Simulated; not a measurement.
AlSi3C3N (P3m1), relaxed and computed with several functionals (plane waves, PAW).

```tsv
functional	a (Å)	c (Å)	V (Å³/atom)	ΔH_f (eV/atom)
PBE	3.124	10.143	10.71	-0.18
r²SCAN	(withheld)	(withheld)	(withheld)	(withheld)
PBEsol	3.107	10.069	10.52	-0.25
```

Q: Some entries are withheld; supply them.

A: 
- r²SCAN, a (Å): 3.107
- r²SCAN, c (Å): 10.055
- r²SCAN, V (Å³/atom): 10.51
- r²SCAN, ΔH_f (eV/atom): -0.30

Typed or built starts, not in the databases checked: AlSi3C3N, P3m1 (Pearson symbol hP8). All cells were relaxed under the symmetry of their starts (and spin orders); stability against distortions was not tested throughout.

Potentials: the earlier of the program's two PAW sets. The files were generated under PBE; for other functionals the program regenerates the frozen cores, and for LDA and PBEsol the local potential too.

The program is a plane-wave DFT code.

Formation energies count from the lowest solids of the elements computed at the same level, not from gases.
